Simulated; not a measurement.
## Does the structure type survive?

Method: DFT PBE, scalar-relativistic, plane waves, PAW. All cells share a 420 eV cutoff and Γ-centred k meshes spaced at most 0.3 Å⁻¹ (0.19 for metals, 2π included).

Each formula is placed on the named type at a guessed volume, then cell and atoms relax at zero pressure without lowering the symmetry. Keeping the type says nothing about stability against other structures or lower symmetry. Neighbours of unlike kind are counted within 25 % of the shortest distance of their pair. The atoms listed around a site end at a clear gap in distance instead, so their number can differ.

Spin–orbit coupling is left out.

Run without spin polarisation, though moments may exist and would change the cell: CdNi.

(1) CdNi on the nickel arsenide type (P6_3/mmc, No. 194), with Cd for Ni, Ni for As: does the type hold?

(2) CaTlBr3 on the tetragonal perovskite type (P4mm, No. 99), with Tl for Ba, Ca for Ti, Br for O: does the type hold?

(3) RbOs on the AuCd (B19) type (Pmma, No. 51), with Rb for Cd, Os for Au: does the type hold?

(4) Does Na3V keep the Na3As type (P6_3/mmc, No. 194), with V for As?

Answers

(1) Only loosely: the neighbours of unlike kind stay the same, but the proportions of the cell change a good deal: a = 2.904 Å, c = 8.546 Å. Cd is coordinated by 6 Ni at 2.72 Å and 6 Cd at 2.90 Å; around Ni lie 6 Cd at 2.72 Å and 6 Ni at 2.90 Å.

(2) Only loosely: it keeps the symmetry, but the neighbours change from Ca 8 Tl; Ca 6 Br; Tl 8 Ca; Tl 12 Br; Br 2 Ca; Br 4 Tl to Ca 8 Tl; Ca 6 Br; Tl 8 Ca; Tl 8 Br; Br 2 Ca; Br 2.7 Tl. It has a = 5.756 Å, c = 5.760 Å. Ca is coordinated by 6 Br at 2.84–2.92 Å; Tl is coordinated by 4 Br at 3.41 Å; Br on Wyckoff site b (1 atom of the primitive cell) is coordinated by 2 Ca at 2.84–2.92 Å.

(3) No. It keeps the space group, but the neighbours change from Rb 8 Os; Os 8 Rb to Rb 6 Os; Os 6 Rb, with a = 4.262 Å, b = 2.957 Å, c = 10.723 Å. Rb has 2 Rb at 2.96 Å (next Os at 3.54 Å); Os is coordinated by 2 Os at 2.36 Å.

(4) Yes: a = 5.519 Å, c = 9.867 Å. Around Na on Wyckoff site b (2 atoms of the primitive cell) lie 3 V at 3.19 Å and 6 Na at 3.60 Å; Na on Wyckoff site f (4 atoms of the primitive cell) is coordinated by 1 V at 3.26 Å, 1 Na at 3.35 Å, 6 Na at 3.56–3.60 Å and 3 V at 3.60 Å; around V lie 5 Na at 3.19–3.26 Å and 6 Na at 3.60 Å. It keeps a net moment of 1.14 μB per atom.

Cost: 4 runs of about 14 core-minutes in all, on Intel Xeon Platinum 8259CL (Skylake/Cascade Lake), Intel Xeon 6975P-C (Granite Rapids), Arm Neoverse V1 (shared hosts).